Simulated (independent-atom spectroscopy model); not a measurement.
Calculated: angle-resolved photoelectron peak ratio of a uniform film on a substrate, with effective attenuation lengths from TPP-2M inelastic mean free paths (nominal band gaps) corrected for elastic scattering by the single-scattering albedo, Dirac-Hartree-Slater cross sections, magic-angle geometry in the dipole approximation. Angles are from the surface normal. Film Ta (16.13 g/cm³) on SiO₂ (2.2 g/cm³), photon energy 1486.7 eV, peaks Ta 4d5/2 (film) and O 1s (substrate).

Attenuation lengths: 1.50 nm for the film peak in the film, 1.21 nm for the substrate peak in the film and 2.59 nm in the substrate.

Question: The model is R = R∞·[1 − exp(−d/(L_f cos θ))]/exp(−d/(L_s cos θ)), with L_f and L_s the lengths of the film and substrate peaks in the film, and R∞ = 2.234 the ratio of the two bulk signals. How thick is the film?

```csv
emission angle (°),film/substrate ratio
0,14.3
10,14.8
20,16.7
30,20.7
40,29.3
45,37.5
50,51.3
55,77.3
```

Answer: d = 2.5 nm. At normal emission 1 − exp(−d/L_f) = 0.811 and exp(−d/L_s) = 0.127, which gives R ≈ 14.3.
